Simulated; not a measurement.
Level of theory: DFT PBE, scalar-relativistic, plane waves, PAW. Settings: cutoff 420 eV, Γ-centred meshes spaced at most about 0.3 Å⁻¹, and about 0.25 Å⁻¹ or finer for metals (2π included), Gaussian smearing. No spin polarisation.

Each guess is relaxed in cell and atoms at zero pressure, on a coarse mesh first where it starts far from rest and then on a converged one. The steps can't lower the symmetry of the start, but it can rise. Energies are static (0 K, no zero-point motion).

Two unrelaxed guesses for LuGeO:

A.

```
CELL_PARAMETERS angstrom
4.09798 0.00000 0.00000
-2.04899 3.54896 0.00000
0.00000 0.00000 3.66898
ATOMIC_POSITIONS crystal
Lu 0.66667 0.33333 0.00000
Ge 0.00000 0.00000 0.50000
O 0.33333 0.66667 0.50000
```

B.

```
CELL_PARAMETERS angstrom
3.35841 0.00000 0.00000
0.00000 3.35841 0.00000
0.00000 0.00000 4.43418
ATOMIC_POSITIONS crystal
Lu 0.50000 0.50000 0.50000
Ge 0.50000 0.50000 0.00000
O 0.00000 0.00000 0.50000
```

Problem. Do they relax into the same structure? If not, which is lower?

Solution. No. B ends lower, by 1.02 eV/atom. A: P-6m2 at 17.8 Å³/atom → P-6m2 at 16.7 Å³/atom; B: P4/mmm at 16.7 Å³/atom → P4/mmm at 19.6 Å³/atom. The shortest distance is 2.36 Å (Ge–O) in the end of A and 2.21 Å (Lu–O) in the end of B. End of A. Conventional cell: a = 4.092 Å, c = 3.451 Å. Around Lu lie 6 Ge at 2.93 Å, 6 O at 2.93 Å and 2 Lu at 3.45 Å; Ge has 3 O at 2.36 Å and 6 Lu at 2.93 Å; O is surrounded by 3 Ge at 2.36 Å and 6 Lu at 2.93 Å. End of B. Conventional cell: a = 3.123 Å, c = 6.026 Å. Lu has 4 O at 2.21 Å and 2 Ge at 3.01 Å; Ge is surrounded by 2 Lu at 3.01 Å and 4 Ge at 3.12 Å; around O lie 4 Lu at 2.21 Å.

Ends held by symmetry can be saddle points. In P4/mmm, P-6m2 an odd number of electrons in the primitive cell allows no gap without spin; a larger cell or a magnetic state could open one.
